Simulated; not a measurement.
PbO:
```
CELL_PARAMETERS angstrom
      3.94368     0.00000     0.00000
      0.00000     3.94368     0.00000
      0.00000     0.00000     4.89294
ATOMIC_POSITIONS crystal
  Pb 0.50000 0.00000 0.24079
  Pb 0.00000 0.50000 0.75921
  O  0.50000 0.50000 0.00000
  O  0.00000 0.00000 0.00000
```

Relaxed with LDA.

Decompose the optical modes at the zone centre into irreducible representations, and say which are infrared and Raman allowed.

Point group 4/mmm: Γ_opt = A1g + A2u + B1g + 2Eg + Eu. Infrared: A2u, Eu. Raman: A1g, B1g, Eg.

Assign frequencies (DFPT, the unnamed program at the LDA level (PAW); without the LO–TO term).

Eg 87, A1g 151, Eu 268, B1g 354, A2u 394, Eg 422 cm⁻¹.

Subscripts of B labels follow the axes of the standard setting.

Space group P4/nmm. The cell was relaxed with LDA under the symmetry of its start; phonons on a q-mesh show no instability. A crystal of weakly bound layers computed without a dispersion correction: the cell and the soft elastic constants depend strongly on that. Spin–orbit coupling is left out wherever it is not named.

Potentials: the later of the program's two PAW sets.
